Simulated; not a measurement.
An unnamed-code run. Input:

Unnamed-code input:
```yaml
crystal:
  lattice:
    - [5.632882599, 0.0, 0.0]
    - [0.0, 5.632882599, 0.0]
    - [0.0, 0.0, 5.632882599]
  atoms:
    - { symbol: Ru, position: [0.0, 0.5, 0.5] }
    - { symbol: Ru, position: [0.5, 0.5, 0.0] }
    - { symbol: Ru, position: [0.5, 0.0, 0.5] }
    - { symbol: Ru, position: [0.0, 0.0, 0.0] }
    - { symbol: S, position: [0.3881182253, 0.1118817747, 0.8881182253] }
    - { symbol: S, position: [0.6118817747, 0.8881182253, 0.1118817747] }
    - { symbol: S, position: [0.1118817747, 0.8881182253, 0.3881182253] }
    - { symbol: S, position: [0.8881182253, 0.1118817747, 0.6118817747] }
    - { symbol: S, position: [0.8881182253, 0.3881182253, 0.1118817747] }
    - { symbol: S, position: [0.1118817747, 0.6118817747, 0.8881182253] }
    - { symbol: S, position: [0.6118817747, 0.6118817747, 0.6118817747] }
    - { symbol: S, position: [0.3881182253, 0.3881182253, 0.3881182253] }
kpoints:
  mp_grid: { grid: [5, 5, 5] }
hamiltonian:
  xc: r2scan
  pseudopotentials: { paw: { folder: ./paw }, kind: paw }
scf:
  occupations: { method: gaussian, width: 0.01 }
relax:
  f_tol: 0.01
  max_steps: 60
  cell: { stress_tol: 0.015 }
output: { eigenvalues: true }
```

Output (shortened):

```
Relaxation: its limit of steps is 60 (relax.max_steps)
Pseudopotentials: kind: paw
Pseudopotential: Ru, paw, valence charge 16
Pseudopotential: S, paw, valence charge 6
Functional definition: r2SCAN
Crystal: 12 atoms, lattice volume = 178.728 Å³
Basis set: ecut = 500 eV, 4553 PW (Γ), exchange–correlation on 180×180×180 points (64 copies of the dense FFT grid, shifted against one another)
Bands: 68, of which v1, the nominal top of the filled ones, is band 56 counted from 1 (55 counted from 0)
Symmetry: 24 space group operations
Space group: Pa-3 (ITA 205), of the structure as read, at distance tolerance 5.6e-5 Å
k-points: 11 of 125
PAW frozen core: Ru, regenerated for the run's functional
PAW frozen core: S, regenerated for the run's functional
Initial density: superposition of atomic densities (chi_scale 0.1, normalization cell, long waves kept (reshape's long-wave potential 0.00 eV rms))
Initial wavefunctions: pseudopotential atomic-orbital guess
Eigensolver: davidson
Functional: x = r2scan, c = r2scan; τ floored in thin density (d = 2e-4 eV/Å³)
all-band conjugate gradients solve this SCF's bands
SCF 1 converged in 9 iterations: F = -30817.927291 eV  dr2 = 2.58e-9
relax step   1: F+E_penalty+E_count = -30817.92729064 eV  Δ(F+E_penalty+E_count) = +0.000e0 eV  max|allowed force component| = 1.643e-2 eV/Å  Δτ_max = 0.0000 Å  P = +0.040 GPa  Ω = 178.728 Å³  (9 SCF iters, dr2 threshold 1.00e-7 eV, accepted)
density extrapolation: transplant  |δρ|_rms = 6.951e-2 e/Å³  SAD shift = 3.860e-4 e/Å³
Crystal: 12 atoms, lattice volume = 178.731 Å³
Initial density: handed on by an earlier stage of this run
Initial wavefunctions: those handed on with the density
SCF 2 converged in 4 iterations: F = -30817.927417 eV  dr2 = 5.20e-9
relax step   2: F+E_penalty+E_count = -30817.92741671 eV  Δ(F+E_penalty+E_count) = -1.261e-4 eV  max|allowed force component| = 9.873e-3 eV/Å  Δτ_max = 0.0007 Å  P = +0.035 GPa  Ω = 178.731 Å³  energy of the carried Pulay correction = -8.487e-7 eV  (4 SCF …
density extrapolation: transplant  |δρ|_rms = 6.949e-2 e/Å³  SAD shift = 6.154e-4 e/Å³
Crystal: 12 atoms, lattice volume = 178.772 Å³
SCF 3 converged in 5 iterations: F = -30817.927482 eV  dr2 = 1.10e-9
relax step   3: F+E_penalty+E_count = -30817.92748195 eV  Δ(F+E_penalty+E_count) = -6.523e-5 eV  max|allowed force component| = 1.401e-4 eV/Å  Δτ_max = 0.0010 Å  P = -0.009 GPa  Ω = 178.772 Å³  energy of the carried Pulay correction = -1.074e-5 eV  (5 SCF …
Crystal: 12 atoms, lattice volume = 178.772 Å³
Initial wavefunctions: pseudopotential atomic-orbital guess (no wavefunctions were taken with the density)
SCF 4 converged in 6 iterations: F = -30817.927531 eV  dr2 = 1.99e-12
relax step   4: F+E_penalty+E_count = -30817.92753089 eV  Δ(F+E_penalty+E_count) = -4.894e-5 eV  max|allowed force component| = 1.411e-4 eV/Å  Δτ_max = 0.0000 Å  P = -0.009 GPa  Ω = 178.772 Å³  stress off target by 9.09e-3 GPa  SCF on the basis re-selected at …
SCF converged after 6 iterations
Stability not checked: this state was not tested for a lower state beside it, because too few of the mixer's solves of this state at the end of the SCF gave a …
Free energy (F): -30817.927531 eV
Harris-Foulkes:  -30817.927531 eV  (|F-HF|=0.00e0)
Internal energy: -30817.927531 eV  (E = F + TS)
E sigma→0 (E₀):  -30817.927531 eV
Fermi energy:    13.388984 eV
--- Per-component energies (eV) ---
  E_band       = -601.748283
  E_kinetic    = 2706.811983
  E_local      = -8279.578259  (includes V_loc(G=0)·N_el)
  E_nonlocal   = 1927.297383
  E_hartree    = 2943.581317
  E_xc         = -1333.265313
  E_vxc        = -1680.139985  (∫ρ·V_xc dr)
  E_paw        = -19020.421527  (= ΣΔE_a)
  E_vpaw       = -1266.085767  (= ΣTr[D̂ρ^β])
  E_aug_tail   = 0.002389  (compensation charges beyond the density's cutoff)
  E_vtau       = 102.781240  (kinetic-family band-sum trace: ∫τ·v_τ [+ j·A + Jᵃ·Aᵃ] dr)
  E_ewald      = -9760.233560
  E_core_change = -2.121943  (= ΣΔE_core)
  E_smearing   =  0.000000  (= −TS)
  E_closure    = 0.000000  (closes the sum)
  Σ components = -30817.927531   (vs F -30817.927531, Δ=0.00e0)
--- Forces (eV/Å), atoms counted from 1 ---
  atom   1  Ru     0.00000000     0.00000000     0.00000000
  atom   2  Ru     0.00000000     0.00000000     0.00000000
  atom   3  Ru     0.00000000     0.00000000     0.00000000
  atom   4  Ru     0.00000000     0.00000000     0.00000000
  atom   5  S     -0.00014106     0.00014106    -0.00014106
  atom   6  S      0.00014106    -0.00014106     0.00014106
  atom   7  S      0.00014106    -0.00014106    -0.00014106
  atom   8  S     -0.00014106     0.00014106     0.00014106
  atom   9  S     -0.00014106    -0.00014106     0.00014106
  atom  10  S      0.00014106     0.00014106    -0.00014106
  atom  11  S      0.00014106     0.00014106     0.00014106
  atom  12  S     -0.00014106    -0.00014106    -0.00014106
  max |Σ_I F_I| component: 5.77e-18 eV/Å
--- Stress (GPa, compression-positive) ---
       -0.009091       0.000000       0.000000
        0.000000      -0.009091       0.000000
        0.000000       0.000000      -0.009091
  P = ⅓ Tr σ = -0.0091 GPa (-0.091 kbar)
  The stress holds the Pulay correction. Without it, at fixed plane waves, as pw.x and ABINIT print it: P = -0.0474 GPa
  The stress includes an estimate of the error left by incomplete SCF convergence (largest component 0.0000 GPa).
--- Band table (eV; the first three rows and the last of 11) ---
  k-point 0: bands = ["-60.8828", "-60.8817", "-60.8817", "-60.8817", "-30.2354", "-30.2354", "-30.2354", "-30.2249", "-30.2249", "-30.2216", "-30.2216", "-30.2216", "-30.0263", "-30.0224", "-30.0224", "-30.0224", "-3.8810", "-2.3932", "-2.3932", "-2.3932", …
  k-point 1: bands = ["-60.8827", "-60.8818", "-60.8817", "-60.8817", "-30.2345", "-30.2344", "-30.2344", "-30.2259", "-30.2246", "-30.2226", "-30.2226", "-30.2220", "-30.0260", "-30.0228", "-30.0225", "-30.0225", "-3.7444", "-2.5261", "-2.3416", "-2.3385", …
  k-point 2: bands = ["-60.8824", "-60.8821", "-60.8817", "-60.8817", "-30.2324", "-30.2323", "-30.2318", "-30.2286", "-30.2246", "-30.2246", "-30.2238", "-30.2228", "-30.0251", "-30.0239", "-30.0227", "-30.0227", "-3.3748", "-2.9013", "-2.2499", "-2.2463", …
  k-point 10: bands = ["-60.8821", "-60.8820", "-60.8820", "-60.8820", "-30.2349", "-30.2341", "-30.2341", "-30.2335", "-30.2219", "-30.2219", "-30.2210", "-30.2210", "-30.0237", "-30.0234", "-30.0233", "-30.0233", "-2.5814", "-2.3723", "-2.3658", "-2.3658", …
  band table: 68 of 68 bands, residual norms ≤ 1.0e-3 eV
--- Relaxed structure (3 steps of the walk, 3 accepted, 1 SCFs on fresh bases) ---
  F+E_penalty+E_count = -30817.92753089 eV   max|allowed force component| = 1.411e-4 eV/Å   (the final SCF, on the basis selected at the relaxed cell)
to start a new deck from the relaxed geometry:
  cell:  # Å, volume = 178.7725 Å³
    - [5.633352106110322, 0.0, 0.0]
    - [0.0, 5.633352106110322, 0.0]
    - [0.0, 0.0, 5.633352106110322]
  atoms:
    - { symbol: Ru, position: [0.0, 0.5, 0.5] }
    - { symbol: Ru, position: [0.5, 0.5, 0.0] }
    - { symbol: Ru, position: [0.5, 0.0, 0.5] }
    - { symbol: Ru, position: [0.0, 0.0, 0.0] }
    - { symbol: S, position: [0.387941237366109, 0.11205876263389099, 0.8879412373661089] }
    - { symbol: S, position: [0.612058762633891, 0.8879412373661089, 0.11205876263389099] }
    - { symbol: S, position: [0.11205876263389099, 0.8879412373661089, 0.387941237366109] }
    - { symbol: S, position: [0.8879412373661089, 0.11205876263389099, 0.612058762633891] }
    - { symbol: S, position: [0.8879412373661089, 0.387941237366109, 0.11205876263389099] }
    - { symbol: S, position: [0.11205876263389099, 0.612058762633891, 0.8879412373661089] }
    - { symbol: S, position: [0.612058762633891, 0.612058762633891, 0.612058762633891] }
    - { symbol: S, position: [0.387941237366109, 0.387941237366109, 0.387941237366109] }
```

Cost: roughly 70 core-seconds on shared cores.

The cell was relaxed with r²SCAN under the symmetry of its start. The run is not spin-polarised. Scalar-relativistic: spin–orbit coupling is off unless named, which matters more the heavier the elements.

Potentials: the earlier of the program's two PAW sets. The files were generated under PBE; for other functionals the program regenerates the frozen cores, and for LDA and PBEsol the local potential too.

The unnamed code is a plane-wave DFT program.
